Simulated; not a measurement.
Ta:
```xyz
1
Lattice="2.7349 0.0000 0.0000 -1.3674 2.3685 0.0000 0.0000 0.0000 26.0000" Properties=species:S:1:pos:R:3 pbc="T T F"
Ta     0.0000     0.0000    13.0000
```
Free-standing layer in the xy plane with vacuum along z and no interaction between images.

Relaxed with PBE. Special points in fractions of this cell's reciprocal vectors: Γ (0.000, 0.000, 0.000); M (0.500, 0.000, 0.000); K (0.333, 0.333, 0.000).

Question: List the band energies nearest the Fermi level at these points for plane-wave PAW PBE with spin–orbit coupling.

Answer: In eV from the Fermi level; about four levels below and three above (degenerate sets whole), none deeper than 8.9 eV; points with the same levels are listed once.

| k | below | above |
|---|---|---|
| Γ | -6.20 -6.20 -1.09 -1.09 | 0.37 0.37 0.74 0.74 |
| M | -3.92 -3.92 -1.98 -1.98 | 1.92 1.92 3.30 3.30 |
| K | -0.33 -0.33 -0.27 -0.27 | 0.18 0.18 2.48 2.48 |

Space group P6/mmm (flat triangular-type). The layer was typed in or built on a layer type; whether it exists free-standing was not checked. It is flat by the symmetry kept. Symmetry was held in the PBE relaxation; its stability against distortions is not shown here. The workflow began spin-polarised and lost its moments. The cell computed holds one magnetic atom, so no antiferromagnetic order was within reach.

Potentials: the later of the program's two PAW sets.
